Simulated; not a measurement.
One stationary structure of Co. All values below come from r2SCAN (plane waves to 500 eV, PAW, scalar-relativistic).

```cif
data_Co4
_chemical_formula_sum 'Co4'
_space_group_name_H-M_alt 'P 1'
_space_group_IT_number 1
_cell_length_a 2.47182
_cell_length_b 2.47182
_cell_length_c 8.07581
_cell_angle_alpha 90.000
_cell_angle_beta 90.000
_cell_angle_gamma 120.000
loop_
_space_group_symop_operation_xyz
  'x, y, z'
loop_
_atom_site_label
_atom_site_type_symbol
_atom_site_fract_x
_atom_site_fract_y
_atom_site_fract_z
_atom_site_occupancy
Co1 Co 0.00000 0.00000 0.00000 1
Co2 Co 0.00000 0.00000 0.50000 1
Co3 Co 0.33333 0.66667 0.25000 1
Co4 Co 0.66667 0.33333 0.75000 1
```

### Question
Find the space group and the Wyckoff positions (tolerance 0.01 Å).

### Answer
Space group P6₃/mmc (No. 194); a = b = 2.472 Å, c = 8.076 Å, α = β = 90.00°, γ = 120.00°

```json
[
 {"atom": "Co", "site": "2a", "symmetry": "-3m.", "x": "0.0000", "y": "0.0000", "z": "0.0000"},
 {"atom": "Co", "site": "2c", "symmetry": "-6m2", "x": "0.3333", "y": "0.6667", "z": "0.2500"}
]
```

This is the AFLOW prototype A_hP4_194_ac (A3', as in La).

### Question
Give the shortest distances between elements (the closest pairs, up to four, under 3.6 Å).

### Answer
Co–Co 2.47 Å.

```yaml
volume_per_atom: 10.68 Å³
band_gap: no gap (metallic)
Density of states at the Fermi level: about 0.68 states/eV/atom (0.05 eV Fermi–Dirac broadening, 21×21×6 k-mesh)
magnetic_moment: net 1.78 μB/atom, ferromagnetic
```

Spin state reached: ferromagnetic (net 1.78 μB/atom), from parallel starting moments; other spin orders were not run from this start. r2SCAN tends to overstate moments in metals.

The run could not lose the symmetry of its start: the end is stationary, and may be a saddle point rather than a minimum.

All atoms sit on sites fixed by symmetry, so only the cell could relax.

The relaxed structure here is a generated cell of Co: the first start was made by placing the elements on the sites of a structure type, and the end was not matched to a known phase here, so it may be hypothetical. A known form of Co has the same space group; whether the sites agree was not checked.
